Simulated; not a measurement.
**Question.** AgI (rock salt, Fm-3m) is relaxed with the unnamed program at the LDA level (PAW). What lattice parameters of the conventional cell result?

**Answer.** a = 5.900 Å.

**Question.** Is it a metal or does it have a gap at this level?

**Answer.** A gap of 0.16 eV, indirect.

This is a known high-pressure phase of the composition, computed here at zero pressure and temperature. The cell was relaxed with LDA under the symmetry of its start; phonons show weakly imaginary modes. The run is not spin-polarised. Spin–orbit coupling is left out wherever it is not named.

Potentials: the earlier of the program's two PAW sets. The files were generated under PBE; for other functionals the program regenerates the frozen cores, and for LDA and PBEsol the local potential too.
